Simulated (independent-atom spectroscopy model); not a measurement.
**Angle-resolved photoemission from 0.32 nm Nb on GaN**

Model calculation of the angle-resolved photoelectron peak ratio of a uniform film on a substrate, with effective attenuation lengths from TPP-2M inelastic mean free paths (nominal band gaps) corrected for elastic scattering by the single-scattering albedo, Dirac-Hartree-Slater cross sections, magic-angle geometry in the dipole approximation. Angles are from the surface normal. Film Nb (7.9 g/cm³) on GaN (6.15 g/cm³), photon energy 1253.6 eV, peaks Nb 3d5/2 (film) and Ga 3p3/2 (substrate).

Attenuation lengths: 1.55 nm for the film peak in the film, 1.68 nm for the substrate peak in the film and 1.76 nm in the substrate.

The ratio is R = R∞·[1 − exp(−d/(L_f cos θ))]/exp(−d/(L_s cos θ)), with L_f and L_s the first two lengths and R∞ = 2.617 the ratio of the bulk signals, which holds the third.

```
emission angle (°)  film/substrate ratio
                 0                 0.591
                10                 0.601
                20                 0.633
                30                 0.692
                40                 0.793
                45                 0.868
                50                 0.968
                55                  1.10
```
